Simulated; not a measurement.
An input:

Input:
```yaml
crystal:
  lattice:
    - [3.0038493921, 0.0, 0.0]
    - [0.0, 3.0038493921, 0.0]
    - [0.0, 0.0, 3.0038493921]
  atoms:
    - { symbol: Ru, position: [0.0, 0.0, 0.0] }
    - { symbol: Al, position: [0.5, 0.5, 0.5] }
kpoints:
  mp_grid: { grid: [14, 14, 14] }
  band_path:
    path:
      - [[0.0, 0.0, 0.0], [0.0, 0.5, 0.0], [0.5, 0.5, 0.0], [0.0, 0.0, 0.0], [0.5, 0.5, 0.5], [0.0, 0.5, 0.0]]  # Γ-X-M-Γ-R-X
      - [[0.5, 0.5, 0.5], [0.5, 0.5, 0.0]]  # R-M
    npoints: 18
basis: { xc_grid: 2 }
hamiltonian:
  xc: pbe
  pseudopotentials: { paw: { folder: ./paw }, kind: paw }
scf:
  n_extra_bands: 8
  convergence: { dr2_threshold: 0.0000000001 }
  occupations: { method: gaussian, width: 0.1 }
checkpoint: { write: metal.run }
output:
  forces: true
  stress: true
  eigenvalues: true
  cutoff_correction: 700 eV
  dos:
    e_range: [-15.0, 12.0]
    de: 0.05
    nscf_kmesh: { grid: [21, 21, 21] }
    projected: { site_lists: { cell: [Al, Ru] } }
```

How many symmetry operations and irreducible k-points will the run report?

48 operations, 120 of 2744 k-points.

With a cutoff of 420 eV, how many plane waves at Γ?

515.

It took very roughly 9 core-seconds on shared server cores.

Space group Pm-3m (CsCl type). The cell was relaxed with PBE under the symmetry of its start. The run is not spin-polarised.

Potentials: the earlier of the program's two PAW sets.

The program is a plane-wave DFT code.
